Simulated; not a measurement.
# From formation energies to a reaction energy: LaTaO

Level of theory: DFT PBE, scalar-relativistic, plane waves, PAW. Settings: cutoff 420 eV, Γ-centred meshes spaced at most about 0.3 Å⁻¹, and about 0.25 Å⁻¹ or finer for metals (2π included), Gaussian smearing. Spin is collinear in cells that carry moments; the others ran without spin or lost their moments.

The zero of energy is the elements' standard structures at the same level (O₂ as a molecule); no fitted shifts are applied.

These are static total energies at zero pressure. Spin–orbit coupling, which can matter for Ta, is left out. Another magnetic order may lie lower.

A trial structure of LaTaO (reached from: GdOF type (P4/nmm); relaxed: space group P4/nmm (No. 129), a = 3.926 Å, c = 8.994 Å) has a formation energy of -1.342 eV/atom. At its composition the lowest mixture among the elements and 13 reference phases computed alike (known compounds that weren't computed, and may change it: LaTa3O9, Ta2O, Ta3O8) consists of these:

| phase | source | ΔE_f (eV/atom) |
| --- | --- | --- |
| La (solid) | element | 0.000 |
| Ta (solid) | element | -0.001 |
| La2O3 (Ia-3) | COD | -3.419 |

The lowest database cell of Ta (-0.001) lies slightly below the reference, hence the non-zero entry.

Q: Write the balanced decomposition and find its energy per atom, per formula unit and per mole of formula units.

A: Balancing La, Ta and O gives 3 LaTaO → La + 3 Ta + La2O3. The left side holds 9 atoms, and the products take 1/9 (La), 3/9 (Ta) and 5/9 (La2O3) of them. The mixture therefore lies at 1/9 × (0.000) + 3/9 × (-0.001) + 5/9 × (-3.419) = -1.900 eV/atom. The reaction energy is -1.900 − (-1.342) = -0.558 eV/atom. Times 3 atoms that is -1.674 eV per LaTaO, and times 96.485 it is -162 kJ per mole of LaTaO. Decomposition is downhill, so the trial structure is unstable against this mixture.
